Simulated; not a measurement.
Crystals of one structure type (rock salt) and one family of elements, relaxed and computed with DFT-PBEsol with PAW potentials.

```tsv
crystal	V (Å³/atom)	B₀ by P(V) fit (GPa)
KF	18.68	33.2
LiBr	19.80	28.8
NaBr	26.02	?
CsF	26.41	25.5
KCl	30.42	18.4
RbBr	40.07	13.9
CsCl	41.03	14.7
```

Problem. Fit a straight line to ln B₀ against ln V and predict the withheld value.

Solution. Least squares on the 6 shown rows: ln B₀ = -1.06 × ln V + (6.590), with a scatter of 6 %. For NaBr this gives 23.0. The run itself gave 21.5, a miss of about the size of the scatter.

Not the usual ambient phase: CsCl, rock salt. All cells were relaxed under the symmetry of their starts (and spin orders); stability against distortions was not tested throughout. Scalar-relativistic: spin–orbit coupling is off unless named, which matters more the heavier the elements.

Potentials: the later of the program's two PAW sets.
